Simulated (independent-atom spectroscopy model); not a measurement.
Model calculation of the angle-resolved photoelectron peak ratio of a uniform film on a substrate, with effective attenuation lengths from TPP-2M inelastic mean free paths (nominal band gaps) corrected for elastic scattering by the single-scattering albedo, Dirac-Hartree-Slater cross sections, magic-angle geometry in the dipole approximation. Angles are from the surface normal. Film Ag (10.16 g/cm³) on MgO (3.58 g/cm³), photon energy 1486.7 eV, peaks Ag 3d5/2 (film) and Mg 1s (substrate).

Attenuation lengths: 1.27 nm for the film peak in the film, 0.380 nm for the substrate peak in the film and 0.545 nm in the substrate.

Q: The model is R = R∞·[1 − exp(−d/(L_f cos θ))]/exp(−d/(L_s cos θ)), with L_f and L_s the lengths of the film and substrate peaks in the film, and R∞ = 2.268 the ratio of the two bulk signals. How thick is the film?

```csv
emission angle (°),film/substrate ratio
0,60.4
10,64.5
20,79.1
30,115
40,213
```

A: d = 1.4 nm. At normal emission 1 − exp(−d/L_f) = 0.668 and exp(−d/L_s) = 0.0251, which gives R ≈ 60.4.
